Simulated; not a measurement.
A run. Input:

Input:
```yaml
crystal:
  lattice:
    - [3.6861753583, 0.0, 0.0]
    - [-1.8430876792, 3.1923215031, 0.0]
    - [0.0, 0.0, 46.0]
  periodic: [true, true, false]
  atoms:
    - { symbol: P, position: [0.3333333333, 0.6666666667, 0.393818173] }
    - { symbol: Ge, position: [0.6666666667, 0.3333333333, 0.4166879454] }
    - { symbol: P, position: [0.6666666667, 0.3333333333, 0.4668715093] }
    - { symbol: Sc, position: [0.0, 0.0, 0.5] }
    - { symbol: P, position: [0.3333333333, 0.6666666667, 0.5331284907] }
    - { symbol: Ge, position: [0.3333333333, 0.6666666667, 0.5833120546] }
    - { symbol: P, position: [0.6666666667, 0.3333333333, 0.606181827] }
kpoints:
  mp_grid: { grid: [18, 18, 1] }
hamiltonian:
  xc: pbe
  pseudopotentials: { kind: paw }
scf:
  occupations: { method: fermi_dirac, width: 0.1 }
phonons:
  method: dfpt
  response_accuracy: low
  eigenvectors: true
  rigid_motions: translations
```

Output (shortened):

```
zone centre: on kpoints.mp_grid the ground state, and the responses unless they are solved on pairs of k-points, stand on 91 of the mesh's 324 k-points, …
Pseudopotentials: kind: paw
Pseudopotential: P, paw, valence charge 5
Pseudopotential: Ge, paw, valence charge 14
Pseudopotential: Sc, paw, valence charge 11
Functional definition: PBE
Crystal: 7 atoms, lattice volume = 541.303 Å³
Basis set: ecut = 420 eV, 10581 PW (Γ), exchange–correlation on 50×50×640 points (8 copies of the dense FFT grid, shifted against one another)
Bands: 37, of which v1, the nominal top of the filled ones, is band 30 counted from 1 (29 counted from 0)
Symmetry: 12 space group operations
k-points: 91 of 324 (irreducible under 2 space group operations, time reversal used)
Initial wavefunctions: pseudopotential atomic-orbital guess
Eigensolver: davidson
Functional: x = pbe(κ = 0.804, μ = 0.2195149727645171), c = pbe(β = 0.06672455060314922)
SCF iter   1: F=—  HF=-13750.376396 eV  |F-HF|=—  |Δ(HF+E_count)|=         —  Δρ=1.67e-3  dr2=3.20e-2  ethr=1.77e-3  ⟨swp⟩=12.4  Hψ=21764  notcnv=0
all-band conjugate gradients solve this SCF's bands
preconditioner: auto → LDOS
SCF iter   2: F=—  HF=-13750.376565 eV  |F-HF|=—  |Δ(HF+E_count)|=   1.69e-4  Δρ=1.43e-3  dr2=4.72e-2  ethr=5.42e-5  ⟨swp⟩=3.0  Hψ=8355  notcnv=0  defer=34
SCF iter   3: F=—  HF=-13750.371081 eV  |F-HF|=—  |Δ(HF+E_count)|=   5.48e-3  Δρ=2.97e-4  dr2=7.29e-3  ethr=5.42e-5  ⟨swp⟩=3.0  Hψ=5455  notcnv=0  defer=34
SCF iter   4: F=—  HF=-13750.370398 eV  |F-HF|=—  |Δ(HF+E_count)|=   6.84e-4  Δρ=1.27e-4  dr2=4.05e-4  ethr=1.24e-5  ⟨swp⟩=2.9  Hψ=5111  notcnv=0  defer=29
SCF iter   5: F=—  HF=-13750.370325 eV  |F-HF|=—  |Δ(HF+E_count)|=   7.21e-5  Δρ=3.93e-5  dr2=1.62e-5  ethr=6.87e-7  ⟨swp⟩=2.9  Hψ=5309  notcnv=0  defer=29
SCF iter   6: F=—  HF=-13750.370325 eV  |F-HF|=—  |Δ(HF+E_count)|=   1.42e-7  Δρ=1.44e-5  dr2=9.23e-7  ethr=2.75e-8  ⟨swp⟩=3.1  Hψ=6717  notcnv=0  defer=29
SCF iter   7: F=—  HF=-13750.370377 eV  |F-HF|=—  |Δ(HF+E_count)|=   5.14e-5  Δρ=4.73e-6  dr2=7.36e-8  ethr=1.56e-9  ⟨swp⟩=2.9  Hψ=7094  notcnv=0  defer=17
SCF iter   8: F=—  HF=-13750.370377 eV  |F-HF|=—  |Δ(HF+E_count)|=   2.02e-7  Δρ=1.46e-6  dr2=7.46e-9  ethr=1.25e-10  ⟨swp⟩=3.4  Hψ=7527  notcnv=0  defer=17
SCF iter  11: F=-13750.370377 eV  HF=-13750.370377 eV  |F-HF|=2.55e-11  |Δ(HF+E_count)|=  3.57e-10  Δρ=1.97e-8  dr2=2.09e-12  ethr=1.00e-12  ⟨swp⟩=14.0  Hψ=22236  notcnv=0
SCF 1 converged in 11 iterations: F = -13750.370377 eV  dr2 = 2.09e-12
DFPT response loops at Γ: preconditioner auto → none (partly filled bands, converged f_vac=0.704); β = 0.50; Broyden in place of MSR1
SCF converged after 11 iterations
Free energy (F): -13750.370377 eV
Harris-Foulkes:  -13750.370377 eV  (|F-HF|=2.55e-11)
Internal energy: -13750.320483 eV  (E = F + TS)
E sigma→0 (E₀):  -13750.345430 eV
Entropy (-TS):   -0.049894 eV (-7.128 meV/atom)
Fermi energy:    -5.568692 eV
--- Per-component energies (eV) ---
  E_band       = -1230.106859
  E_kinetic    = 760.919893
  E_local      = -209060.141477  (includes V_loc(G=0)·N_el)
  E_nonlocal   = 1056.679691
  E_hartree    = 103642.853861
  E_xc         = -499.327406
  E_vxc        = -498.625178  (∫ρ·V_xc dr)
  E_paw        = -7274.263477  (= ΣΔE_a)
  E_vpaw       = -774.648495  (= ΣTr[D̂ρ^β])
  E_aug_tail   = 0.000656  (compensation charges beyond the density's cutoff)
  E_ewald      = 97622.957777
  E_smearing   = -0.049894  (= −TS)
  E_closure    = 0.000000  (closes the sum)
  Σ components = -13750.370377   (vs F -13750.370377, Δ=0.00e0)
  [band-id]    e_kinetic+e_local+e_nonlocal+2·e_hartree+e_vxc+e_vpaw+e_augmentation_tail = -1230.107188   (vs E_band -1230.106859, Δ=-3.30e-4)
--- Band table (eV; the first three rows and the last of 91) ---
  k-point 0: bands = ["-54.1894", "-32.8255", "-32.8233", "-32.8233", "-30.0918", "-30.0918", "-30.0848", "-30.0848", "-30.0848", "-30.0848", "-30.0565", "-30.0565", "-30.0565", "-30.0565", "-18.4035", "-18.3781", "-16.0798", "-15.3060", "-11.5822", "-10.5351", "-7.7434", "-6.5730", "-6.5730", "-6.3799", "-6.3799", "-6.3294", "-6.0647", "-6.0647", "-4.3114", "-4.2424", "-4.2424", "-3.7943", "-3.2423", "-3.0897", "-3.0897", "-2.1661", "-2.1661"]
  k-point 1: bands = ["-54.1891", "-32.8269", "-32.8248", "-32.8241", "-30.0916", "-30.0916", "-30.0849", "-30.0849", "-30.0845", "-30.0845", "-30.0567", "-30.0567", "-30.0564", "-30.0564", "-18.3655", "-18.3403", "-16.0485", "-15.2902", "-11.5640", "-10.5409", "-7.7398", "-6.8599", "-6.7363", "-6.6185", "-6.4591", "-6.4194", "-6.1195", "-6.0877", "-4.5484", "-4.3370", "-4.1109", "-3.4898", "-3.0811", "-3.0177", "-2.9966", "-2.2213", "-2.0797"]
  k-point 2: bands = ["-54.1883", "-32.8374", "-32.8265", "-32.8228", "-30.0912", "-30.0912", "-30.0852", "-30.0852", "-30.0836", "-30.0836", "-30.0570", "-30.0570", "-30.0561", "-30.0561", "-18.2519", "-18.2271", "-15.9568", "-15.2447", "-11.5187", "-10.5715", "-7.8448", "-7.5398", "-7.3432", "-6.7651", "-6.6664", "-6.6466", "-6.1571", "-6.1208", "-5.1401", "-4.5566", "-3.9316", "-3.1347", "-2.9123", "-2.8248", "-2.7836", "-2.1216", "-1.8678"]
  k-point 90: bands = ["-54.1797", "-32.9207", "-32.8726", "-32.8018", "-30.0913", "-30.0913", "-30.0828", "-30.0828", "-30.0785", "-30.0785", "-30.0583", "-30.0583", "-30.0528", "-30.0528", "-16.3384", "-16.3256", "-14.9833", "-14.9121", "-12.8574", "-12.7606", "-9.6117", "-9.5286", "-8.9990", "-8.9668", "-8.3152", "-7.7303", "-7.0941", "-6.8688", "-6.5232", "-6.4665", "-3.7598", "-3.2395", "-2.3547", "-2.1835", "-1.8472", "-1.7169", "-1.5704"]
  band table: 37 of 37 bands, residual norms ≤ 1.0e-3 eV
--- Phonons (Γ-DFPT): 8 representative perturbations + reference, on 91 of 324 k-points (Σ response iterations 30) ---
  k mesh reduced under 2 symmetry operations, with k and −k counted as one. Each operation leaves every solved perturbation unchanged …
  ASR residual: 9.075e-4 → 0.000e0 eV/Å²; symmetrization residual: 2.643e-4 eV/Å²
  ASR residual per site (eV/Å²): 2.36e-4 5.78e-4 8.53e-4 9.08e-4 8.53e-4 5.78e-4 2.36e-4
  Γ frequencies (cm⁻¹): 0.00 0.00 0.00 40.77 40.77 73.40 73.40 103.80 179.84 179.84 192.42 285.20 285.20 330.71 330.78 341.81 341.81 341.92 341.92 385.34 407.14
  non-analytic LO–TO correction: not included (Born effective charges unavailable; polar crystals: no LO–TO splitting at Γ)
```

Cost: around 30 core-minutes (rough) on shared cores.

Space group P-3m1 (MA2Z4 (octahedral core, outer Z over the far inner Z)-type). The layer was typed in or built on a layer type; whether it exists free-standing was not checked. The PBE relaxation kept the symmetry of its start; whether a distortion lowers the energy is not shown. The run is not spin-polarised. As this level gives no gap, phonon frequencies hold no LO–TO term and depend on the k-mesh and smearing (Fermi–Dirac, 0.1 eV here). Scalar-relativistic: spin–orbit coupling is off unless named, which matters more the heavier the elements.

Potentials: the later of the program's two PAW sets.

The program is a plane-wave DFT code.
